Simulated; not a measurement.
Relaxed-ion elastic tensor of VSi (CsCl type, Pm-3m) in GPa (Voigt order), plane-wave PAW PBEsol; density 5.06 g/cm³, 12.97 Å³ per atom.

```
      1     2     3    4    5    6
-  ----  ----  ----  ---  ---  ---
1  73.5   183   183  0.0  0.0  0.0
2   183  73.5   183  0.0  0.0  0.0
3   183   183  73.5  0.0  0.0  0.0
4   0.0   0.0   0.0  2.3  0.0  0.0
5   0.0   0.0   0.0  0.0  2.3  0.0
6   0.0   0.0   0.0  0.0  0.0  2.3
```

Is the crystal mechanically stable?

No: the smallest eigenvalue of C is -110 GPa.

A made-up cell: these elements were put on the sites of a structure type; neither database checked (COD, Materials Project) lists it. Its standing as an ambient phase is unchecked. The PBEsol relaxation kept the symmetry of its start, as lowered by the spin order. At this level the phase is mechanically unstable. The final state is antiferromagnetic, chosen from 3 collinear starts compared on coarse meshes (ties went to the first, and starts can fall back to one state), not a proven ground state. As this level gives no gap, shear constants depend on the k-mesh and smearing (Fermi–Dirac, 0.1 eV here). On the denser mesh and wider smearing of the elastic run this cell carries a stress of 0.6 GPa.

Potentials: the earlier of the program's two PAW sets. The files were generated under PBE; for other functionals the program regenerates the frozen cores, and for LDA and PBEsol the local potential too.
